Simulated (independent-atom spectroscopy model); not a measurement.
Line intensities are computed for a thin foil, without absorption or detector efficiency. Only a fixed set of main lines is modelled (Kα, Kβ; from Sc Lℓ, Lη, Lα, Lβ1-4,6,15, Lγ1-3; from Gd Mα and Mβ, which are rough), and Siegbahn partners within 80 eV are merged at their weighted mean. Lines under 0.5 % are left out. Conditions: 300 keV beam, spectrum up to 10 keV.

Q: Which composition gives this spectrum?

| energy (keV) | relative intensity |
| --- | --- |
| 0.446 | 7.2 |
| 0.454 | 2.4 |
| 0.511 | 28.6 |
| 0.518 | 10.0 |
| 0.590 | 2.5 |
| 1.204 | 4.5 |
| 1.245 | 1.7 |
| 1.379 | 100.0 |
| 1.419 | 42.8 |
| 1.490 | 5.9 |
| 4.950 | 79.3 |
| 5.427 | 10.4 |

In this model the signal per atom, relative to the largest, is 1.00 for the peak at 4.950, 0.946 for the peak at 1.379.

A. V₅Se₄
B. VSe₂
C. V₂Se₉
D. V₃Se₄

A: D. Assignments: 0.446 V Lℓ, 0.454 V Lη, 0.511 V Lα1,2, 0.518 V Lβ1, 0.590 V Lβ3,4, 1.204 Se Lℓ, 1.245 Se Lη, 1.379 Se Lα1,2, 1.419 Se Lβ1, 1.490 Se Lβ3,4, 4.950 V Kα1,2, 5.427 V Kβ1,3. Intensity over signal per atom gives V 79.3/1.00 ≈ 79, Se 100.0/0.946 ≈ 110, in the ratio 3 : 4.
